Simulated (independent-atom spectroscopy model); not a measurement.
Electron backscattering and penetration of MoPRu

Material: MoPRu, density 9.379 g/cm³ (from a cell in the Crystallography Open Database). Monte Carlo simulation with 6000 electron tracks, free-atom Dirac elastic cross sections and the Joy-Luo stopping power; no straggling, secondaries or channelling.

Input settings:

```yaml
task: "sem"
elements: ["Mo", "P", "Ru"]
counts: [1, 1, 1]
density: 9.379   # g/cm^3
beam_energy: [5, 20, 50]   # keV
tilt: 45   # deg
```

Beam tilt 45° from the normal.

| beam (keV) | backscatter coefficient | mean exit energy / beam energy | depth holding 99 % of tracks (nm) | median deposition depth (nm) | radius holding 90 % of exits (nm) |
| --- | --- | --- | --- | --- | --- |
| 5 | 0.44 | 0.74 | 100 | 27 | 59 |
| 20 | 0.46 | 0.76 | 930 | 260 | 550 |
| 50 | 0.46 | 0.77 | 4300 | 1200 | 2500 |

Run: 2.0 s of CPU time on 1 thread of Intel(R) Xeon(R) Processor @ 2.60GHz (shared host), peak memory 0.87 GiB.
